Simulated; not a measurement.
Starting cell, NaNbO3 (cubic perovskite):

```
CELL_PARAMETERS angstrom
      3.94425     0.00000     0.00000
      0.00000     3.94425     0.00000
      0.00000     0.00000     3.94425
ATOMIC_POSITIONS crystal
  Na 0.00000 0.00000 0.00000
  Nb 0.50000 0.50000 0.50000
  O  0.00000 0.50000 0.50000
  O  0.50000 0.50000 0.00000
  O  0.50000 0.00000 0.50000
```

Scan: atom 3 (O, nearest neighbour Nb at 1.972 Å; its periodic images, 3.9 Å or more away, move with it) is displaced along Cartesian [111], direction (0.577, 0.577, 0.577) in Cartesian axes, by s. The other atoms stay.

Method: PBEsol (plane waves to 420 eV, PAW, scalar-relativistic). k mesh 7×7×7 (Γ-centred), Fermi-Dirac smearing 0.05 eV. The energy includes the smearing's −TS. Left out: 2 of 11 points, with atoms too close for the PAW data. NaNbO3 is run without spin polarisation. NaNbO3 was relaxed with its symmetry unable to fall. This is a high-temperature form of NaNbO3. The zero of ΔE is the undisplaced structure.

Successive frames, forces in eV/Å:

```json
[
 {"frame": "s = 0.118 Å", "ΔE (eV/cell)": "0.040", "F on Na1": "(0.034, -0.035, -0.035)", "F on Nb2": "(0.032, -0.095, -0.095)", "F on O3": "(-0.831, -0.182, -0.182)", "F on O4": "(0.383, -0.074, 0.386)", "F on O5": "(0.383, 0.386, -0.074)"},
 {"frame": "s = 0.000 Å", "ΔE (eV/cell)": "0.000", "F on Na1": "(0.000, 0.000, 0.000)", "F on Nb2": "(0.000, 0.000, 0.000)", "F on O3": "(0.000, 0.000, 0.000)", "F on O4": "(0.000, 0.000, 0.000)", "F on O5": "(0.000, 0.000, 0.000)"},
 {"frame": "s = -0.118 Å", "ΔE (eV/cell)": "0.040", "F on Na1": "(-0.034, 0.035, 0.035)", "F on Nb2": "(-0.032, 0.095, 0.095)", "F on O3": "(0.831, 0.182, 0.182)", "F on O4": "(-0.383, 0.074, -0.386)", "F on O5": "(-0.383, -0.386, 0.074)"},
 {"frame": "s = -0.236 Å", "ΔE (eV/cell)": "0.168", "F on Na1": "(-0.062, 0.063, 0.063)", "F on Nb2": "(-0.323, 0.186, 0.186)", "F on O3": "(1.863, 0.367, 0.367)", "F on O4": "(-0.739, 0.149, -0.765)", "F on O5": "(-0.739, -0.765, 0.149)"}
]
```

**Question.** What are the energy and the forces in the next frame, s = -0.354 Å?

**Answer.** ΔE (eV/cell) = 0.399.

```csv
atom,Fx,Fy,Fz
Na1,-0.080,0.074,0.074
Nb2,-0.983,0.314,0.314
O3,3.194,0.527,0.527
O4,-1.066,0.228,-1.142
O5,-1.066,-1.142,0.228
```

(A displaced cell: forces are minus the slopes of the energy, force constants its curvatures, and phonons follow from these.)
